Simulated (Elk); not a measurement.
Eu7Gd (bcc type), DFT, PBEsol, all-electron APW+lo, Dirac cores, scalar-relativistic bands (Elk 11.2.3 with local patches), on 2 threads of Arm Neoverse V2 (shared host).

Command: `OMP_NUM_THREADS=2 elk`

```
tasks
  0

xctype
  22

rgkmax
  7.0

gmaxvr
  12.0

lmaxapw
  8

lmaxo
  6

lmaxi
  3

nrmtscf
  1.5

nempty
  12

epspot
  1e-06

epsengy
  1e-05

maxscl
  120

lradstp
  4

swidth
  0.003

reducebf
  0.5

spinpol
  .true.

sppath
  './'

avec
  -8.29195665092 8.29195665092 8.29195665092
  8.29195665092 -8.29195665092 8.29195665092
  8.29195665092 8.29195665092 -8.29195665092

atoms
  2
  'Gd.in'
  1
  0.000000000000 0.000000000000 0.000000000000   0.000 0.000 -0.500
  'Eu.in'
  7
  0.000000000000 0.000000000000 0.500000000000   0.000 0.000 -0.500
  0.000000000000 0.500000000000 0.000000000000   0.000 0.000 -0.500
  0.000000000000 0.500000000000 0.500000000000   0.000 0.000 -0.500
  0.500000000000 0.000000000000 0.000000000000   0.000 0.000 -0.500
  0.500000000000 0.000000000000 0.500000000000   0.000 0.000 -0.500
  0.500000000000 0.500000000000 0.000000000000   0.000 0.000 -0.500
  0.500000000000 0.500000000000 0.500000000000   0.000 0.000 -0.500

ngridk
  4 4 4
```

Sphere radii: Gd 3.08, Eu 3.08 bohr.

**Question.** How large is the problem that the program sets up?

**Answer.** 8 irreducible k-points, 701 basis functions at the first k-point.

**Question.** About how long does it take, and how much memory?

**Answer.** 6.4 min of wall time for 53 SCF iterations, with a peak of 0.35 GiB. Times on shared machines scatter by tens of per cent.
